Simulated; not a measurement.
MnCo: relaxed-ion elastic tensor

These are results of DFT PBE, scalar-relativistic, plane waves, PAW, not measurements. Plane waves to 420 eV; Γ-centred k mesh 20×20×20; Gaussian smearing of 0.20 eV. Collinear spin, site moments -2.8, -1.3 μB.

Relaxed structure:
```yaml
crystal:
  lattice:
    - [2.85321, 0.00000, 0.00000]
    - [0.00000, 2.85321, 0.00000]
    - [0.00000, 0.00000, 2.85321]
  atoms:
    - { symbol: Mn, position: [0.50000, 0.50000, 0.50000] }
    - { symbol: Co, position: [0.00000, 0.00000, 0.00000] }
```

It was reached by relaxing an invented guess, and it needn't be the stable form of this composition. In a metal, frequencies and elastic constants depend on the k mesh and the smearing, soft modes and shear constants most.

(1) Give the relaxed-ion elastic constants (GPa, Voigt order xx yy zz yz xz xy, on the Cartesian axes of the cell above).

(2) Is the crystal stable against homogeneous strain?

(3) And the moduli of a polycrystal (Hill averages)?

Results:

(1)
C11 = 296.0, C12 = 146.9, C13 = 146.9, C22 = 296.0, C23 = 146.9, C33 = 296.0, C44 = 131.9, C55 = 131.9, C66 = 131.9 GPa; the others vanish.

(2) Yes: the least eigenvalue of the tensor is 131.9 GPa.

(3) B = 197 GPa, G = 105 GPa, E = 267 GPa, ν = 0.27.

Run time: the PBE elastic-constant run behind this (2 atoms in its input) took 9.1 min on one thread of Intel Xeon at 2.7 GHz, with a peak memory of 1.3 GiB. Launch command: `dft run input.yaml --threads 1 --pin off --max-ram 2560MiB --backend cpu --events-out ev --progress --plain --runs-dir out`. The host was shared, so the time is rough. The program was a development build.
